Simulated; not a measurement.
A run. Input:

Input:
```yaml
crystal:
  lattice:
    - [10.6610049997, 0.0, 0.0]
    - [0.0, 3.6806590345, 0.0]
    - [0.0, 0.0, 4.3561734956]
  atoms:
    - { symbol: Ge, position: [0.8754926492, 0.25, 0.3650720352] }
    - { symbol: Ge, position: [0.1245073508, 0.75, 0.6349279648] }
    - { symbol: Ge, position: [0.6245073508, 0.75, 0.8650720352] }
    - { symbol: Ge, position: [0.3754926492, 0.25, 0.1349279648] }
    - { symbol: S, position: [0.6507000038, 0.25, 0.495174343] }
    - { symbol: S, position: [0.3492999962, 0.75, 0.504825657] }
    - { symbol: S, position: [0.8492999962, 0.75, 0.995174343] }
    - { symbol: S, position: [0.1507000038, 0.25, 0.004825657] }
kpoints:
  mp_grid: { grid: [3, 8, 7] }
  band_path:
    path:
      - [[0.0, 0.0, 0.0], [0.5, 0.0, 0.0], [0.5, 0.5, 0.0], [0.0, 0.5, 0.0], [0.0, 0.0, 0.0], [0.0, 0.0, 0.5], [0.5, 0.0, 0.5], [0.5, 0.5, 0.5], [0.0, 0.5, 0.5], [0.0, 0.0, 0.5]]  # Γ-X-S-Y-Γ-Z-U-R-T-Z
      - [[0.5, 0.0, 0.0], [0.5, 0.0, 0.5]]  # X-U
      - [[0.0, 0.5, 0.0], [0.0, 0.5, 0.5]]  # Y-T
      - [[0.5, 0.5, 0.0], [0.5, 0.5, 0.5]]  # S-R
      - [VBM, CBM]
    npoints: 9
basis: { xc_grid: 2 }
hamiltonian:
  xc: pbe
  dispersion: d3bj
  pseudopotentials: { kind: paw }
scf:
  n_extra_bands: 16
  convergence: { dr2_threshold: 0.0000000001 }
  occupations: { method: fixed }
checkpoint: { write: static.run }
output:
  forces: true
  stress: true
  eigenvalues: true
  cutoff_correction: 700 eV
  dos:
    e_range: [-15.0, 12.0]
    de: 0.05
    nscf_kmesh: { grid: [4, 11, 10] }
    projected: { site_lists: { cell: [Ge, S] } }
```

Output (shortened):

```
Pseudopotential: Ge, paw, valence charge 14
Pseudopotential: S, paw, valence charge 6
Functional definition: PBE
Crystal: 8 atoms, lattice volume = 170.934 Å³
Basis set: ecut = 420 eV, 3353 PW (Γ), exchange–correlation on 144×50×60 points (8 copies of the dense FFT grid, shifted against one another)
Bands: 56, of which v1, the nominal top of the filled ones, is band 40 counted from 1 (39 counted from 0)
Symmetry: 8 space group operations
Space group: Pnma (ITA 62), of the structure as read, at distance tolerance 5.5e-5 Å
k-points: 40 of 168
SCF iter   1: F=—  HF=-20792.936986 eV  |F-HF|=—  |Δ(HF+E_count)|=         —  Δρ=1.86e-3  dr2=1.05e-2  ethr=1.77e-3  ⟨swp⟩=5.0  Hψ=7326  notcnv=0  defer=549
preconditioner: auto → Resta (q_TF=auto, 2.404 Å⁻¹)
SCF iter   2: F=—  HF=-20792.932936 eV  |F-HF|=—  |Δ(HF+E_count)|=   4.05e-3  Δρ=7.55e-4  dr2=9.27e-4  ethr=1.31e-5  ⟨swp⟩=2.4  Hψ=3384  notcnv=0  defer=558
SCF iter   3: F=—  HF=-20792.933248 eV  |F-HF|=—  |Δ(HF+E_count)|=   3.12e-4  Δρ=2.86e-4  dr2=1.00e-4  ethr=1.16e-6  ⟨swp⟩=3.0  Hψ=3543  notcnv=0  defer=560
SCF iter   4: F=—  HF=-20792.933348 eV  |F-HF|=—  |Δ(HF+E_count)|=   1.00e-4  Δρ=9.15e-5  dr2=1.01e-5  ethr=1.25e-7  ⟨swp⟩=2.0  Hψ=3463  notcnv=0  defer=379
SCF iter   5: F=—  HF=-20792.933630 eV  |F-HF|=—  |Δ(HF+E_count)|=   2.82e-4  Δρ=2.24e-5  dr2=8.02e-7  ethr=1.27e-8  ⟨swp⟩=2.0  Hψ=3463  notcnv=0  defer=377
SCF iter   6: F=—  HF=-20792.933634 eV  |F-HF|=—  |Δ(HF+E_count)|=   4.27e-6  Δρ=7.90e-6  dr2=8.21e-8  ethr=1.00e-9  ⟨swp⟩=2.0  Hψ=3463  notcnv=0  defer=377
SCF iter   7: F=—  HF=-20792.933634 eV  |F-HF|=—  |Δ(HF+E_count)|=   1.37e-7  Δρ=1.31e-6  dr2=3.73e-9  ethr=1.03e-10  ⟨swp⟩=2.0  Hψ=2683  notcnv=0  defer=377
SCF iter   8: F=—  HF=-20792.933634 eV  |F-HF|=—  |Δ(HF+E_count)|=   3.18e-9  Δρ=3.16e-7  dr2=1.25e-10  ethr=4.66e-12  ⟨swp⟩=2.0  Hψ=2627  notcnv=0  defer=377
SCF iter   9: F=-20792.933634 eV  HF=-20792.933634 eV  |F-HF|=1.09e-11  |Δ(HF+E_count)|=  2.15e-10  Δρ=6.19e-8  dr2=6.83e-12  ethr=1.00e-12  ⟨swp⟩=11.8  Hψ=11453  notcnv=0
WARN: dispersion: an atom stands within reach of a switch of its C6 between two reference coordination numbers of its element …
SCF 1 converged in 9 iterations: F = -20792.933634 eV  dr2 = 6.83e-12
NSCF: frozen V_eff on 64 k-points
NSCF: frozen V_eff on 64 k-points
NSCF: frozen V_eff on 64 k-points
NSCF: frozen V_eff on 64 k-points
NSCF: frozen V_eff on 43 k-points
NSCF: frozen V_eff on 22 k-points
NSCF: frozen V_eff on 64 k-points
NSCF: frozen V_eff on 4 k-points
NSCF: frozen V_eff on 37 k-points
NSCF: frozen V_eff on 33 k-points
NSCF: frozen V_eff on 20 k-points
NSCF: frozen V_eff on 21 k-points
NSCF: frozen V_eff on 8 k-points
NSCF: frozen V_eff on 17 k-points
NSCF: frozen V_eff on 8 k-points
NSCF: frozen V_eff on 4 k-points
NSCF: frozen V_eff on 1 k-points
NSCF: frozen V_eff on 122 k-points
NSCF: frozen V_eff on 108 k-points
SCF converged after 9 iterations
Free energy (F): -20792.933634 eV
Harris-Foulkes:  -20792.933634 eV  (|F-HF|=1.09e-11)
Internal energy: -20792.933634 eV  (E = F + TS)
E sigma→0 (E₀):  -20792.933634 eV
Estimated correction to a cutoff of 700 eV: -0.006713 eV
Fermi energy:    6.995917 eV
--- Per-component energies (eV) ---
  E_band       = -636.053011
  E_kinetic    = 862.120871
  E_local      = -10405.308980  (includes V_loc(G=0)·N_el)
  E_nonlocal   = 1771.370708
  E_hartree    = 4487.655648
  E_xc         = -688.398013
  E_vxc        = -604.130377  (∫ρ·V_xc dr)
  E_paw        = -10461.148861  (= ΣΔE_a)
  E_vpaw       = -1235.417930  (= ΣTr[D̂ρ^β])
  E_aug_tail   = 0.001338  (compensation charges beyond the density's cutoff)
  E_ewald      = -6356.607985
  E_disp       = -2.618362  (pairwise vdW)
  E_smearing   =  0.000000  (= −TS)
  E_closure    =  0.000000  (closes the sum)
  Σ components = -20792.933634   (vs F -20792.933634, Δ=0.00e0)
  [band-id]    e_kinetic+e_local+e_nonlocal+2·e_hartree+e_vxc+e_vpaw+e_augmentation_tail = -636.053072   (vs E_band -636.053011, Δ=-6.13e-5)
--- Forces (eV/Å), atoms counted from 1 ---
  atom   1  Ge    -0.00076513     0.00000000     0.00072714
  atom   2  Ge     0.00076513     0.00000000    -0.00072714
  atom   3  Ge     0.00076513     0.00000000     0.00072714
  atom   4  Ge    -0.00076513     0.00000000    -0.00072714
  atom   5  S      0.00029500     0.00000000    -0.00085357
  atom   6  S     -0.00029500     0.00000000     0.00085357
  atom   7  S     -0.00029500     0.00000000    -0.00085357
  atom   8  S      0.00029500     0.00000000     0.00085357
  max |Σ_I F_I| component: 0.00e0 eV/Å
--- Stress (GPa, compression-positive) ---
       -0.006731       0.000000       0.000000
        0.000000       0.006169       0.000000
        0.000000       0.000000       0.001375
  P = ⅓ Tr σ = 0.0003 GPa (0.003 kbar)
--- Band table (eV; the first three rows and the last of 40) ---
  k-point 0: bands = ["-17.3405", "-17.3383", "-17.3337", "-17.3323", "-17.3314", "-17.3304", "-17.3294", "-17.3284", "-17.3008", "-17.2999", "-17.2939", "-17.2930", "-17.2929", "-17.2894", "-17.2809", "-17.2772", "-17.2750", "-17.2737", "-17.2706", …
  k-point 1: bands = ["-17.3402", "-17.3380", "-17.3340", "-17.3326", "-17.3315", "-17.3303", "-17.3297", "-17.3286", "-17.3001", "-17.2992", "-17.2939", "-17.2930", "-17.2928", "-17.2896", "-17.2807", "-17.2774", "-17.2749", "-17.2736", "-17.2708", …
  k-point 2: bands = ["-17.3391", "-17.3371", "-17.3348", "-17.3333", "-17.3318", "-17.3305", "-17.3301", "-17.3289", "-17.2982", "-17.2976", "-17.2939", "-17.2933", "-17.2923", "-17.2901", "-17.2802", "-17.2779", "-17.2743", "-17.2732", "-17.2714", …
  k-point 39: bands = ["-17.3393", "-17.3393", "-17.3389", "-17.3389", "-17.3245", "-17.3245", "-17.3241", "-17.3241", "-17.2977", "-17.2977", "-17.2960", "-17.2960", "-17.2901", "-17.2901", "-17.2877", "-17.2877", "-17.2678", "-17.2678", "-17.2669", …
```

Cost: very roughly 2.2 core-minutes on shared cores.

The PBE+D3(BJ) relaxation kept the symmetry of its start. Scalar-relativistic: spin–orbit coupling is off unless named, which matters more the heavier the elements.

Potentials: the later of the program's two PAW sets.

The program is a plane-wave DFT code.
